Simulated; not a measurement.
NaYS₂ (space group R-3m)

```
CELL_PARAMETERS angstrom
      1.98778     1.14765     6.61950
     -1.98778     1.14765     6.61950
      0.00000    -2.29529     6.61950
ATOMIC_POSITIONS crystal
  Na 0.00000 0.00000 0.00000
  Y  0.50000 0.50000 0.50000
  S  0.24282 0.24282 0.24282
  S  0.75718 0.75718 0.75718
```

Grid over V/V₀ and (c/a)/(c/a)₀, subscript 0 meaning the relaxed cell; the conventional c axis lies along z; no internal relaxation.

These are r2SCAN (plane waves to 500 eV, PAW, scalar-relativistic) values and carry that method's errors. k mesh 10×10×10 (Γ-centred), Fermi-Dirac smearing 0.05 eV. Stress and pressure are positive under compression. As the atoms are clamped, bonds stretch with the cell, which overstates energies and stresses. NaYS2 is run without spin polarisation. NaYS2 was relaxed with its symmetry unable to fall.

| σzz (GPa) | V/V₀ = 0.920 | V/V₀ = 0.947 | V/V₀ = 0.973 | V/V₀ = 1.000 | V/V₀ = 1.027 | V/V₀ = 1.053 | V/V₀ = 1.080 |
|---|---|---|---|---|---|---|---|
| (c/a)/(c/a)₀ = 0.920 | 8.44 | 6.25 | 4.33 | ___ | 1.18 | -0.11 | -1.24 |
| (c/a)/(c/a)₀ = 0.947 | 7.71 | 5.49 | 3.55 | 1.85 | 0.37 | -0.93 | -2.06 |
| (c/a)/(c/a)₀ = 0.973 | 6.87 | 4.63 | ___ | 0.97 | -0.52 | -1.82 | -2.96 |
| (c/a)/(c/a)₀ = 1.000 | 5.93 | 3.68 | 1.71 | 0.00 | -1.49 | -2.79 | -3.93 |
| (c/a)/(c/a)₀ = 1.027 | 4.91 | ___ | 0.67 | -1.04 | -2.53 | -3.83 | -4.97 |
| (c/a)/(c/a)₀ = 1.053 | 3.80 | 1.53 | -0.44 | -2.15 | -3.64 | -4.94 | -6.06 |
| (c/a)/(c/a)₀ = 1.080 | 2.61 | ___ | -1.62 | ___ | -4.81 | -6.10 | -7.21 |

**Question.** Some entries are withheld; supply them.

**Answer.** 
- (c/a)/(c/a)₀ = 0.920, V/V₀ = 1.000: 2.65
- (c/a)/(c/a)₀ = 0.973, V/V₀ = 0.973: 2.67
- (c/a)/(c/a)₀ = 1.027, V/V₀ = 0.947: 2.64
- (c/a)/(c/a)₀ = 1.080, V/V₀ = 0.947: 0.34
- (c/a)/(c/a)₀ = 1.080, V/V₀ = 1.000: -3.33

(A scan under strain: stresses follow from slopes of the energy per volume, elastic moduli from its curvatures.)
